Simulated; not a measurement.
Task: CaClF in space group P4/nmm (No. 129; Ca on 2c, Cl on 2c, F on 2a) is relaxed with plane-wave PAW PBE. What lattice parameters of the conventional cell result?

Result: a = 3.907 Å, c = 6.957 Å.

Task: Give the free coordinates with the occupied sites.

Result: In one choice of origin and axes:

```csv
atom,site,symmetry,x,y,z
Ca,2c,4mm,0.5000,0.0000,0.1931
Cl,2c,4mm,0.0000,0.5000,0.3542
F,2a,-4m2,0.0000,0.0000,0.0000
```

Task: Is it a metal or does it have a gap at this level?

Result: A gap of 5.66 eV.

The workflow started from an entry of the Crystallography Open Database (COD). Its standing as an ambient phase is unchecked. The PBE relaxation kept the symmetry of its start; whether a distortion lowers the energy is not shown.

Potentials: the later of the program's two PAW sets.
